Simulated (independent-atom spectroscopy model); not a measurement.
# Cu₃SbP₄O₁₆: ion backscattering

Material: Cu₃SbP₄O₁₆, density 3.99 g/cm³ (from a DFT-relaxed cell). Simulated ion backscattering from a thin film (Rutherford cross sections with L'Ecuyer screening, mean atomic weights, no energy loss or resonances); ideal resolution, and atoms about as light as the ion give no peak.

Conditions: 1.5 MeV ⁴He ions, scattering angle 120°.

```
energy (keV)  assignment  relative intensity  kinematic factor  cross section (b/sr)
         695           O                37.1            0.4635                 0.243
        1015           P                34.3            0.6770                 0.902
        1241          Cu                97.3            0.8276                  3.41
        1359          Sb               100.0            0.9061                  10.5
```

Q: How do the shares of the listed intensity compare with the atomic fractions?

A: Sb: 37.2 % of the intensity, 4.2 % of the atoms; Cu: 36.2 % of the intensity, 12.5 % of the atoms; O: 13.8 % of the intensity, 66.7 % of the atoms; P: 12.8 % of the intensity, 16.7 % of the atoms. The Rutherford cross section grows roughly as Z².
